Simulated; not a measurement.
Relaxed-ion elastic tensor of TlF in space group Pbcm (No. 57; Tl on 4d, F on 4d) in GPa (Voigt order), plane-wave PAW LDA; density 9.70 g/cm³, 19.11 Å³ per atom.

```
36.9  16.7  15.7   0.0   0.0   0.0
16.7  29.0  29.8   0.0   0.0   0.0
15.7  29.8  53.6   0.0   0.0   0.0
 0.0   0.0   0.0  13.9   0.0   0.0
 0.0   0.0   0.0   0.0  10.1   0.0
 0.0   0.0   0.0   0.0   0.0   5.8
```

Is the crystal mechanically stable?

Yes: the smallest eigenvalue of C is 5.8 GPa.

Work out the Voigt, Reuss and Hill averages.

K_V = 27.1, K_R = 24.3, K_H = 25.7; G_V = 9.8, G_R = 7.5, G_H = 8.6 GPa.

Give Young's modulus, Poisson's ratio, Pugh's ratio and the universal anisotropy index.

E = 9KG/(3K + G) = 23.3 GPa; ν = 0.35; K/G = 2.98 (ductile by the Pugh limit of 1.75); A_U = 5G_V/G_R + K_V/K_R − 6 = 1.65.

Estimate the sound speeds and the Debye temperature.

v_l = √((K + 4G/3)/ρ) = 1960 m/s, v_t = √(G/ρ) = 943 m/s, mean 1060 m/s; Θ = (h/k)(3n/4πV)^(1/3) v_m = 118 K.

Solve the Christoffel equation for the three sound speeds along x, y, z.

Eigenvalues of C_ijkl n_j n_l equal ρv². In km/s, slowest first: x 0.77, 1.02, 1.95; y 0.77, 1.20, 1.73; z 1.02, 1.20, 2.35.

How much does each axis shrink under pressure?

Linear compressibilities β_i = Σ_j S_ij (j = 1 to 3): x 16, y 26, z -0.28 per TPa.

The first step of the workflow began from a Materials Project structure, measured or hypothetical; the Crystallography Open Database files this formula in space group No. 57, but the cells were not matched. Whether it is the stable phase at ambient conditions was not checked. The LDA relaxation kept the symmetry of its start; its stability against distortions is not shown here. A crystal of weakly bound chains computed without a dispersion correction: the cell and the soft elastic constants depend strongly on that. Scalar-relativistic: spin–orbit coupling is off unless named, which matters more the heavier the elements.

Potentials: the earlier of the program's two PAW sets. The files were generated under PBE; for other functionals the program regenerates the frozen cores, and for LDA and PBEsol the local potential too.
